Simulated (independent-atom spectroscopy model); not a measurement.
Calculated for a thin film: kinematic factor at the mean atomic weight, Rutherford cross section in the laboratory frame with L'Ecuyer screening, area = atoms × cross section. Energy loss, isotope splitting and nuclear resonances are left out, resolution is ideal, and atoms about as light as the ion give no peak. Conditions: 2.3 MeV ⁴He ions, scattering angle 160°.

Q: Which composition gives this spectrum?

```
energy (keV)  relative intensity
        1318                 9.9
        1765                20.4
        2074               100.0
```

In this model the signal per atom, relative to the largest, is 0.0496 for the peak at 1318, 0.204 for the peak at 1765, 1.00 for the peak at 2074.

A. SmSi₂Ni
B. SmSi₃Ni
C. SmSi₂Ni₂
D. Sm₃Si₂Ni

A: A. Assignments: 1318 Si, 1765 Ni, 2074 Sm. Intensity over signal per atom gives Si 9.9/0.0496 ≈ 200, Ni 20.4/0.204 ≈ 100, Sm 100.0/1.00 ≈ 100, in the ratio 2 : 1 : 1.
